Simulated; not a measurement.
Relaxation of a randomly generated symmetric cell of CoO (space group No. 221); 6 atoms in the cell, which starts as Pm-3m (No. 221), cP6; a = b = c = 4.0338 Å, α = β = γ = 90.00°. The numbers are results of PBEsol (plane waves to 420 eV, PAW, scalar-relativistic), not measurements. Γ-centred k-mesh 6×6×6 on the run's cell (coarser than for final values), Fermi–Dirac smearing 0.05 eV. This is the first round of the run. Spin-polarised start, with parallel moments on Co.

The optimiser's lines from the output (shortened; P is positive under compression):

```
relax step   1: F+E_penalty+E_count = -16956.94732946 eV  Δ(F+E_penalty+E_count) = +0.000e0 eV  max|allowed force component| = 4.550e-29 eV/Å  Δτ_max = 0.0000 Å  P = -25.564 GPa  Ω = 65.635 Å³  (15 SCF iters, dr2 threshold 1.00e-7 eV, accepted)
relax step   2: F+E_penalty+E_count = -16957.73407009 eV  Δ(F+E_penalty+E_count) = -7.867e-1 eV  max|allowed force component| = 1.617e-29 eV/Å  Δτ_max = 0.0000 Å  P = -19.539 GPa  Ω = 60.082 Å³  (11 SCF iters, dr2 threshold 6.00e-7 eV, accepted)
relax step   3: F+E_penalty+E_count = -16958.19191256 eV  Δ(F+E_penalty+E_count) = -4.578e-1 eV  max|allowed force component| = 1.723e-29 eV/Å  Δτ_max = 0.0000 Å  P = +8.760 GPa  Ω = 51.479 Å³  (11 SCF iters, dr2 threshold 6.00e-7 eV, accepted)
relax step   4: F+E_penalty+E_count = -16958.23086046 eV  Δ(F+E_penalty+E_count) = -3.895e-2 eV  max|allowed force component| = 3.459e-29 eV/Å  Δτ_max = 0.0000 Å  P = +0.241 GPa  Ω = 53.278 Å³  (10 SCF iters, dr2 threshold 6.00e-7 eV, accepted)
relax step   5: F+E_penalty+E_count = -16958.23060602 eV  Δ(F+E_penalty+E_count) = +2.544e-4 eV  max|allowed force component| = 1.396e-29 eV/Å  Δτ_max = 0.0000 Å  P = +0.006 GPa  Ω = 53.334 Å³  (8 SCF iters, dr2 threshold 1.45e-7 eV, accepted)
relax step   6: F+E_penalty+E_count = -16958.20610142 eV  Δ(F+E_penalty+E_count) = +2.450e-2 eV  max|allowed force component| = 1.445e-29 eV/Å  Δτ_max = 0.0000 Å  P = -0.712 GPa  Ω = 53.334 Å³  stress off target by 7.12e-1 GPa  SCF on the basis re-selected at this cell (its energy is not comparable with the rows above)  (12 SCF iters)
relax step   7: F+E_penalty+E_count = -16958.20741467 eV  Δ(F+E_penalty+E_count) = -1.313e-3 eV  max|allowed force component| = 2.313e-29 eV/Å  Δτ_max = 0.0000 Å  P = +0.004 GPa  Ω = 53.168 Å³  (8 SCF iters, dr2 threshold 6.00e-7 eV, accepted)
relax step   8: F+E_penalty+E_count = -16958.20683244 eV  Δ(F+E_penalty+E_count) = +5.822e-4 eV  max|allowed force component| = 2.467e-29 eV/Å  Δτ_max = 0.0000 Å  P = -0.017 GPa  Ω = 53.168 Å³  stress off target by 1.66e-2 GPa  SCF on the basis re-selected at this cell (its energy is not comparable with the rows above)  (9 SCF iters)
```

From the first to the last row the energy changes by -0.21 eV/atom and the volume by -19.0 %. The last row is marked as not comparable with the walk above it, whose basis was carried along; it does compare with step 1, since both stand on a basis selected at the nominal cutoff for their own cell.

Later rounds, restarted from the end of this one on a renewed k-mesh, logged 4 more steps and released under 0.01 eV/atom more. The final structure after all rounds: Pm-3m (No. 221), cP6, AFLOW prototype AB_cP6_221_c_d (as in NbO); a = b = c = 3.759 Å, α = β = γ = 90.00°. Between re-selections the logged energies stand on a plane-wave basis carried along with the cell. Spin state reached: ferromagnetic (net 0.68 μB/atom), from parallel starting moments; other spin orders were not run from this start. Real CoO is an antiferromagnetic insulator. The d or f electrons are treated with no Hubbard U. A magnetic insulating state can be missed without it.

The run could not lose the symmetry of its start: the end is stationary, and may be a saddle point rather than a minimum.

All atoms sit on sites fixed by symmetry, so only the cell could relax.

The relaxed structure here is a generated cell of CoO: the first start was made by a random draw of sites in a space group, and the end was not matched to a known phase here, so it may be hypothetical. Known forms of CoO include space group No. 225.
